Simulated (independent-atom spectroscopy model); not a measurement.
**X-ray reflectivity of V / WSe₂ / CaF₂ / Cu / SiO₂**

Calculated: specular X-ray reflectivity by Parratt recursion with Névot-Croce roughness and Henke factors; no beam divergence or background; θ is the grazing angle of incidence, not 2θ. Photon energy 8047.8 eV; layers from the top.

| layer | density (g/cm³) | thickness (nm) | roughness of its top (nm) |
| --- | --- | --- | --- |
| V | 5.28 | 20.1 | 0.31 |
| WSe₂ | 8.28 | 19.1 | 0.34 |
| CaF₂ | 2.81 | 37.4 | 0.95 |
| Cu | 7.99 | 41.8 | 0.21 |
| SiO₂ | 2.2 | substrate | 0.27 |

| θ (°) | log₁₀ R |
| --- | --- |
| 0.06 | -0.02 |
| 0.07 | -0.02 |
| 0.08 | -0.02 |
| 0.09 | -0.02 |
| 0.1 | -0.03 |
| 0.11 | -0.03 |
| 0.12 | -0.03 |
| 0.13 | -0.04 |
| 0.14 | -0.04 |
| 0.15 | -0.04 |
| 0.16 | -0.05 |
| 0.17 | -0.05 |
| 0.18 | -0.06 |
| 0.19 | -0.06 |
| 0.2 | -0.07 |
| 0.21 | -0.07 |
| 0.22 | -0.08 |
| 0.23 | -0.09 |
| 0.24 | -0.09 |
| 0.25 | -0.10 |
| 0.26 | -0.12 |
| 0.27 | -0.13 |
| 0.28 | -0.15 |
| 0.29 | -0.17 |
| 0.3 | -0.20 |
| 0.31 | -0.25 |
| 0.32 | -0.33 |
| 0.33 | -0.49 |
| 0.34 | -0.84 |
| 0.35 | -1.53 |
| 0.36 | -1.24 |
| 0.37 | -0.66 |
| 0.38 | -0.52 |
| 0.39 | -0.64 |
| 0.4 | -0.93 |
| 0.41 | -1.46 |
| 0.42 | -1.23 |
| 0.43 | -1.78 |
| 0.44 | -1.74 |
| 0.45 | -1.57 |

The reflectivity stays below one half from 0.32° on. Away from its ends the grid shows 3 minima deeper than 0.02 in log₁₀ R, and log₁₀ R is -1.6 at 0.45°. Above the critical angle this step would barely resolve the fastest fringes.
